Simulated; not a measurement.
Fe8N:
```xyz
9
Lattice="-2.8574 2.8574 3.0893 2.8574 -2.8574 3.0893 2.8574 2.8574 -3.0893" Properties=species:S:1:pos:R:3 pbc="T T T"
Fe     2.8574     0.0000     1.5447
Fe     0.0000     2.8574     1.5447
Fe     0.0000     0.0000     1.8417
Fe     0.0000     0.0000     4.3369
Fe     1.3781     1.3781     0.0000
Fe     1.4792     1.4792     3.0893
Fe     1.4792    -1.4792     3.0893
Fe    -1.4792     1.4792     3.0893
N      0.0000     0.0000     0.0000
```
The run started spin-polarised and ended ferromagnetic.

Relaxed with r²SCAN. Special points in fractions of this cell's reciprocal vectors: Γ (0.000, 0.000, 0.000); X (0.000, 0.000, 0.500); P (0.250, 0.250, 0.250); N (0.000, 0.500, 0.000); M (0.500, 0.500, -0.500); S (0.464, 0.536, -0.464); S0 (-0.464, 0.464, 0.464); R (-0.428, 0.428, 0.500); G (0.500, 0.500, -0.428).

Question: List the band energies nearest the Fermi level at these points for r²SCAN (plane waves, PAW).

Answer: In eV from the Fermi level; about four levels below and three above (degenerate sets whole), none deeper than 8.9 eV; points with the same levels are listed once.

| k | below | above |
|---|---|---|
| Γ ↑ | -0.97 -0.94 -0.94 -0.91 | 0.00 0.23 0.23 |
| X ↑ | -0.96 -0.94 -0.43 -0.11 | 1.13 1.55 1.69 |
| P ↑ | -1.47 -1.34 -1.34 -0.95 | 0.08 1.06 1.06 |
| N ↑ | -1.08 -0.16 -0.13 -0.01 | 1.09 2.80 3.00 |
| M ↑ | -1.42 -1.17 -1.17 -0.66 | 2.02 2.02 2.46 |
| S ↑ | -1.44 -1.22 -1.16 -0.53 | 1.94 2.03 2.45 |
| R ↑ | -1.43 -1.30 -1.10 -0.41 | 1.84 2.06 2.45 |
| Γ ↓ | -0.80 -0.78 -0.78 -0.06 | 0.05 0.05 0.95 |
| X ↓ | -1.00 -0.91 -0.67 -0.60 | 0.02 0.50 0.60 |
| P ↓ | -1.03 -0.85 -0.85 -0.53 | 1.15 1.15 1.40 |
| N ↓ | -0.80 -0.70 -0.70 -0.50 | 0.07 0.21 0.87 |
| M ↓ | -0.29 -0.24 -0.11 -0.11 | 0.11 0.22 0.22 |
| S ↓ | -0.37 -0.36 -0.29 -0.26 -0.05 | 0.16 0.23 0.24 |
| R ↓ | -0.40 -0.35 -0.33 -0.01 | 0.17 0.19 0.28 |

Space group I4/mmm. The first step of the workflow began from a Materials Project structure, measured or hypothetical; the Crystallography Open Database copy checked does not list it. Whether it is the stable phase at ambient conditions was not checked. The cell was relaxed with r²SCAN under the symmetry of its start; its stability against distortions is not shown here. The final state is ferromagnetic, chosen from 3 collinear starts compared on coarse meshes (ties went to the first, and starts can fall back to one state), not a proven ground state. Other orbital occupations within this spin state were not tried. No Hubbard U is applied. For itinerant 3d metals, meta-GGAs of the SCAN family and hybrids are commonly reported to give too large moments.

Potentials: the later of the program's two PAW sets.
